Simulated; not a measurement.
Cu2Se:
```cif
data_Cu2Se
_chemical_formula_sum 'Cu2 Se1'
_space_group_name_H-M_alt 'P 1'
_space_group_IT_number 1
_cell_length_a 4.05782
_cell_length_b 4.05782
_cell_length_c 4.05782
_cell_angle_alpha 60.000
_cell_angle_beta 60.000
_cell_angle_gamma 60.000
loop_
_space_group_symop_operation_xyz
  'x, y, z'
loop_
_atom_site_label
_atom_site_type_symbol
_atom_site_fract_x
_atom_site_fract_y
_atom_site_fract_z
_atom_site_occupancy
Cu1 Cu 0.75000 0.75000 0.75000 1
Cu2 Cu 0.50000 0.50000 0.50000 1
Se1 Se 0.00000 0.00000 0.00000 1
```

Relaxed with r²SCAN.

Q: Decompose the optical modes at the zone centre into irreducible representations, and say which are infrared and Raman allowed.

A: Point group -43m: Γ_opt = 2T2. Infrared: T2. Raman: T2.

Q: Assign frequencies (DFPT, plane-wave PAW r²SCAN).

A: T2 67, T2 173 cm⁻¹.

Space group F-43m. The workflow started from an entry of the Crystallography Open Database (COD). Whether it is the stable phase at ambient conditions was not checked. The r²SCAN relaxation kept the symmetry of its start. At this level the phase is mechanically unstable. The run is not spin-polarised. A small band overlap can be real or an error of a semilocal functional. As this level gives no gap, phonon frequencies hold no LO–TO term and depend on the k-mesh and smearing (Fermi–Dirac, 0.1 eV here).

Potentials: the later of the program's two PAW sets.
